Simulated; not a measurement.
GeSe$_{2}$:
```
CELL_PARAMETERS angstrom
      6.52983     0.00000     0.00000
      0.00000     5.59533     0.00000
     -0.21119     0.00000     7.50270
ATOMIC_POSITIONS crystal
  Ge 0.23706 0.04359 0.14916
  Ge 0.76294 0.54359 0.35084
  Ge 0.76294 0.95641 0.85084
  Ge 0.23706 0.45641 0.64916
  Se 0.14057 0.42754 0.30206
  Se 0.85943 0.92754 0.19794
  Se 0.85943 0.57246 0.69794
  Se 0.14057 0.07246 0.80206
  Se 0.41276 0.82938 0.43597
  Se 0.58724 0.32938 0.06403
  Se 0.58724 0.17062 0.56403
  Se 0.41276 0.67062 0.93597
```

Relaxed with PBEsol. Special points in fractions of this cell's reciprocal vectors: Γ (0.000, 0.000, 0.000); Z (0.000, 0.500, 0.000); D (0.000, 0.500, 0.500); B (0.000, 0.000, 0.500); A (-0.500, 0.000, 0.500); E (-0.500, 0.500, 0.500); C2 (-0.500, 0.500, 0.000); Y2 (-0.500, 0.000, 0.000).

List the band energies nearest the Fermi level at these points for PBEsol (plane waves, PAW).

In eV from the Fermi level; about four levels below and three above (degenerate sets whole), none deeper than 8.9 eV; points with the same levels are listed once.

```
k                     below                above
--  -----------------------  -------------------
Γ   -1.18 -1.08 -0.92 -0.65       0.07 0.31 2.05
Z   -1.06 -1.06 -0.12 -0.12  0.24 0.24 1.77 1.77
D   -0.97 -0.97 -0.40 -0.40  0.92 0.92 1.46 1.46
B   -1.12 -1.12 -0.11 -0.11  0.45 0.45 2.17 2.17
A   -1.15 -1.15 -0.19 -0.19  0.03 0.03 2.00 2.00
E   -0.89 -0.89 -0.42 -0.42  0.59 0.59 1.89 1.89
C2  -0.33 -0.33 -0.22 -0.22  1.59 1.59 2.60 2.60
Y2  -1.13 -0.58 -0.54 -0.08       0.98 2.03 2.10
```

Space group P2_1/c. The cell is a constructed one: a structure type filled with these elements; the Crystallography Open Database copy checked does not list it. Its standing as an ambient phase is unchecked. Symmetry was held in the PBEsol relaxation; its stability against distortions is not shown here. The volume moved by 17 % from the start of the relaxation. Scalar-relativistic: spin–orbit coupling is off unless named, which matters more the heavier the elements.

Potentials: the earlier of the program's two PAW sets. The files were generated under PBE; for other functionals the program regenerates the frozen cores, and for LDA and PBEsol the local potential too.
